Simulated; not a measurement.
Calculated with an electronic-structure code: CrN, settings compared

Run with:

```bash
dft run input.yaml --threads 1 --pin off --max-ram 2560MiB --backend cpu --events-out ev --progress --plain --runs-dir out
```

The input file (plane waves):

```yaml
crystal:
  lattice:
    - [0.0, 2.2471563, 2.2471563]
    - [2.2471563, 0.0, 2.2471563]
    - [2.2471563, 2.2471563, 0.0]
  atoms:
    - { symbol: Cr, position: [0.0, 0.0, 0.0], spin: 1.9 }
    - { symbol: "N", position: [0.25, 0.25, 0.25] }
kpoints:
  mp_grid: { grid: [7, 7, 7], shift: [0, 0, 0] }
magnetization:
  spin_polarized: true
scf:
  occupations: { method: fermi_dirac }
hamiltonian:
  pseudopotentials: { kind: paw }
  xc: r2scan
basis:
  ecutwfc: 500
output:
  forces: true
  stress: true
  eigenvalues: true
  write_density: true
  write_potential: true
  elf: true
  volumetric_format: npy
```

Origin of the cell: a known structure type with other elements, at an estimated volume, so it need not be a known compound.

The smearing width isn't typed, so it takes its default of 0.1 eV.

Output of this run (shortened):

```
SCF iter   1: F=—  HF=-3769.539759 eV  Δρ=8.71e-2  dr2=4.81e0  dr2_τ=1.08e-1  dr2_m=1.55e-1  M=1.903 μB ∫|m|=1.997 μB
SCF iter   2: F=—  HF=-3768.978250 eV  Δρ=4.31e-2  dr2=1.31e0  dr2_τ=8.53e-3  dr2_m=3.13e-2  M=1.961 μB ∫|m|=2.088 μB  defer=6  κ⁻¹=1.0e0(r=1)
SCF iter   3: F=—  HF=-3768.669068 eV  Δρ=1.69e-2  dr2=8.43e-2  dr2_τ=4.61e-3  dr2_m=2.97e-3  M=2.000 μB ∫|m|=2.190 μB  defer=6  κ⁻¹=4.0e-2(r=2)
SCF iter   4: F=—  HF=-3768.779075 eV  Δρ=1.68e-2  dr2=3.06e-2  dr2_τ=2.01e-3  dr2_m=3.12e-2  M=2.133 μB ∫|m|=2.384 μB  defer=6
SCF iter   5: F=—  HF=-3768.769452 eV  Δρ=1.13e-2  dr2=2.32e-2  dr2_τ=1.19e-3  dr2_m=5.29e-3  M=2.163 μB ∫|m|=2.479 μB  defer=6
[… 6 lines left out …]
SCF iter  12: F=—  HF=-3768.799553 eV  Δρ=2.90e-5  dr2=7.51e-8  dr2_τ=7.63e-9  dr2_m=9.16e-8  M=2.200 μB ∫|m|=2.527 μB  defer=6  κ⁻¹=1.9e-6(r=7)
SCF iter  13: F=—  HF=-3768.799555 eV  Δρ=6.57e-6  dr2=2.72e-8  dr2_τ=3.06e-10  dr2_m=8.18e-10  M=2.200 μB ∫|m|=2.528 μB  defer=6  κ⁻¹=2.2e-7(r=8)
SCF iter  14: F=—  HF=-3768.799555 eV  Δρ=4.70e-6  dr2=7.19e-9  dr2_τ=2.13e-10  dr2_m=1.59e-9  M=2.200 μB ∫|m|=2.528 μB  defer=6  κ⁻¹=4.0e-7(r=8)
SCF iter  15: F=—  HF=-3768.799555 eV  Δρ=9.48e-7  dr2=5.30e-10  dr2_τ=1.30e-11  dr2_m=3.40e-11  M=2.200 μB ∫|m|=2.528 μB  defer=6  κ⁻¹=1.6e-7(r=8)
SCF iter  16: F=-3768.799555 eV  HF=-3768.799555 eV  Δρ=2.49e-6  dr2=5.19e-11  dr2_τ=5.61e-11  dr2_m=1.10e-9  M=2.200 μB ∫|m|=2.528 μB
SCF 1 converged in 16 iterations: F = -3768.799555 eV  dr2 = 5.19e-11
this state was not tested for a lower state beside it, because the mixer in use, unlike msr1, does not test its closes by its own steps (another_mixer; see scf.mixing.algorithm and scf.lower_state_search)
SCF converged after 16 iterations
Magnetization: 2.2003 μB (10.6002 up, 8.3998 down)
Absolute magnetization: 2.5283 μB (∫|ρ↑−ρ↓|, with the PAW one-centre terms)
Spin contamination: 0.0586 ħ² per cell (⟨S²⟩ above its minimum at these occupations)
Per-site moments (μB) at R_I (Å): [(1.914756, 0.802764), (-0.144229, 0.802764)]
Free energy (F): -3768.799555 eV
Harris-Foulkes:  -3768.799555 eV  (|F-HF|=2.74e-9)
Internal energy: -3768.772390 eV  (E = F + TS)
E sigma→0 (E₀):  -3768.785973 eV
Entropy (-TS):   -0.027164 eV (-13.582 meV/atom)
Fermi energy:    12.789655 eV
--- Per-component energies (eV) ---
  E_band       = -246.798736
  E_kinetic    = 469.889062
  E_local      = -1756.261542  (includes V_loc(G=0)·N_el)
  E_nonlocal   = 125.860970
  E_hartree    = 722.781993
  E_xc         = -195.496706
  E_vxc        = -282.015207  (∫ρ·V_xc dr)
  E_paw        = -1332.169126  (= ΣΔE_a)
  E_vpaw       = -267.160902  (= ΣTr[D̂ρ^β])
  E_aug_tail   = 0.000248  (compensation charges beyond the density's cutoff)
  E_vtau       = 17.324864  (kinetic-family band-sum trace: ∫τ·v_τ [+ j·A + Jᵃ·Aᵃ] dr)
  E_ewald      = -1803.075398
  E_core_change = -0.301892  (= ΣΔE_core)
  E_smearing   = -0.027164  (= −TS)
  Σ components = -3768.799555   (vs F -3768.799555, Δ=0.00e0)
--- Forces (eV/Å), atoms counted from 1 ---
  atom   1  Cr     0.000000    -0.000000     0.000000
  atom   2  N      0.000000     0.000000    -0.000000
  max |Σ_I F_I| component: 1.76e-16 eV/Å
--- Stress (GPa, compression-positive) ---
      -13.527844       0.000000       0.000000
        0.000000     -13.527844      -0.000000
        0.000000      -0.000000     -13.527844
  P = ⅓ Tr σ = -13.5278 GPa (-135.278 kbar)
```

The same input was run again with these changes:

1. `scf.occupations.method` fermi_dirac → tetrahedron_uncorrected; `basis.ecutrho_ratio` default → 9
2. `scf.algorithm` default → density_mixing
3. `accuracy` default → medium; `scf.n_extra_bands` default → 8
4. `kpoints.mp_grid.shift` [0, 0, 0] → [0.5, 0.5, 0.5]

```csv
run,end,SCF iterations,P (GPa),max force component (eV/Å),gap on mesh (eV),moment (μB),ΔE(σ→0) (meV/atom)
base,converged,16,-13.53,0.000,none,2.20,0
1,converged,16,-12.74,0.000,none,2.24,27.60
2,converged,16,-13.53,0.000,none,2.20,0.00
3,converged,16,-13.53,0.000,none,2.20,0.00
4,converged,15,-13.36,0.066,none,2.23,-4.68
```

Energies are compared only where functional, datasets, charge and starting cell are the same.

Caveats of the base run: one start, so the magnetic state may not be the lowest; the k mesh is coarse if the cell is a metal.

Run 4: the k mesh keeps only part of the crystal's symmetry.

Time of the base run: 14 s of wall time on 1 CPU thread(s) of a shared host, from the program's own first density.
